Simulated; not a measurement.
With r²SCAN (plane waves, PAW), CoPtO2 in the trigonal phase (R-3m; Co on 3b, Pt on 3a, O on 6c) relaxes to a = 2.821 Å, c = 17.800 Å. Co has 6 nearest neighbours from 1.89 Å (octahedral); Pt has 2 nearest neighbours from 2.00 Å (linear); O has 4 nearest neighbours from 1.89 Å (tetrahedral). Against the elements it lies at -102 kJ/mol of atoms, with no fitted shifts.

Electronic character: metallic (no gap).

The cell was relaxed with r²SCAN under the symmetry of its start. The run is not spin-polarised. No Hubbard U is applied. Without spin polarisation and U, an open-shell compound can come out a false metal. The references are the lowest solids computed at this level, not always the standard phases (solids in place of the gases). Spin–orbit coupling is left out wherever it is not named.

Potentials: the earlier of the program's two PAW sets.
